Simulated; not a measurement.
C (diamond, Fd-3m) under volume change, DFT-PBE with PAW potentials, scaled uniformly.

```csv
V (Å³/atom),E − E(relaxed) (meV/atom),P (GPa),gap on the k-mesh (eV)
5.182,72.1,48.55,4.35
5.353,30.5,30.02,4.28
5.524,7.3,13.95,4.21
5.695,0.0,0.01,4.14
5.866,6.6,-12.10,4.08
6.037,?,?,?
6.207,?,?,?
```

Task: Complete the blanks.

Result: 
- 6.207, E − E(relaxed) (meV/atom): 54.3
- 6.207, P (GPa): -31.74
- 6.207, gap on the k-mesh (eV): 3.96
- 6.037, E − E(relaxed) (meV/atom): 25.3
- 6.037, P (GPa): -22.62
- 6.037, gap on the k-mesh (eV): 4.02

Task: What does a third-order Birch–Murnaghan fit give for V₀, B₀ and B′?

Result: V₀ = 5.70 Å³/atom, B₀ = 432 GPa, B′ = 3.7.

Task: How does the gap respond to pressure near equilibrium?

Result: dE_g/d ln V ≈ -2.1 eV, so dE_g/dP = −(dE_g/d ln V)/B₀ ≈ 5.0 meV/GPa (for the gap sampled on this mesh).

The PBE relaxation started from a tetragonal β-Sn-type cell and ended in cubic diamond, so the symmetry rose. The volume moved by -26 % from the start of the relaxation.

Potentials: the later of the program's two PAW sets.
